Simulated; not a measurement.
CaTiO3 (cubic perovskite)

```
CELL_PARAMETERS angstrom
      3.88239     0.00000     0.00000
      0.00000     3.88239     0.00000
      0.00000     0.00000     3.88239
ATOMIC_POSITIONS crystal
  Ca 0.00000 0.00000 0.00000
  Ti 0.50000 0.50000 0.50000
  O  0.00000 0.50000 0.50000
  O  0.50000 0.50000 0.00000
  O  0.50000 0.00000 0.50000
```

The slice is a {100} plane (indices of the conventional cell) through the point (0.000, 0.000, 0.000) (fractional), spanned by u = [100] and v = [010] in vectors of this cell: u (3.88 Å) and v (3.88 Å, at 90° to u). It covers one period; positions are fractions (u, v).

Method: PBE (plane waves to 420 eV, PAW, scalar-relativistic). k mesh 9×9×9. Inside the PAW spheres the values are not all-electron values, and peaks at nuclei hang on which shells count as valence. CaTiO3 is run without spin polarisation. CaTiO3 was relaxed with its symmetry unable to fall. The PAW data are the program's earlier set. This is a high-temperature form of CaTiO3.

### Question
Predict the map of the valence electron density on the slice.

### Answer
| v \ u | 0.00 | 0.10 | 0.20 | 0.30 | 0.40 | 0.50 | 0.60 | 0.70 | 0.80 | 0.90 |
|---|---|---|---|---|---|---|---|---|---|---|
| 0.90 | 0.7 | 0.5 | -0.1 | -1.0 | -1.3 | -1.3 | -1.3 | -1.0 | -0.1 | 0.5 |
| 0.80 | 0.1 | -0.1 | -0.7 | -1.0 | -0.9 | -0.8 | -0.9 | -1.0 | -0.7 | -0.1 |
| 0.70 | -0.9 | -1.0 | -1.0 | -0.7 | -0.3 | -0.1 | -0.3 | -0.7 | -1.0 | -1.0 |
| 0.60 | -1.4 | -1.3 | -0.9 | -0.3 | 0.4 | 0.7 | 0.4 | -0.3 | -0.9 | -1.3 |
| 0.50 | -1.5 | -1.3 | -0.8 | -0.1 | 0.7 | 0.9 | 0.7 | -0.1 | -0.8 | -1.3 |
| 0.40 | -1.4 | -1.3 | -0.9 | -0.3 | 0.4 | 0.7 | 0.4 | -0.3 | -0.9 | -1.3 |
| 0.30 | -0.9 | -1.0 | -1.0 | -0.7 | -0.3 | -0.1 | -0.3 | -0.7 | -1.0 | -1.0 |
| 0.20 | 0.1 | -0.1 | -0.7 | -1.0 | -0.9 | -0.8 | -0.9 | -1.0 | -0.7 | -0.1 |
| 0.10 | 0.7 | 0.5 | -0.1 | -1.0 | -1.3 | -1.3 | -1.3 | -1.0 | -0.1 | 0.5 |
| 0.00 | 0.8 | 0.7 | 0.1 | -0.9 | -1.4 | -1.5 | -1.4 | -0.9 | 0.1 | 0.7 |

Values: log₁₀ of the valence density in e/Å³. The scale is logarithmic, as a density can span decades between atoms and voids.
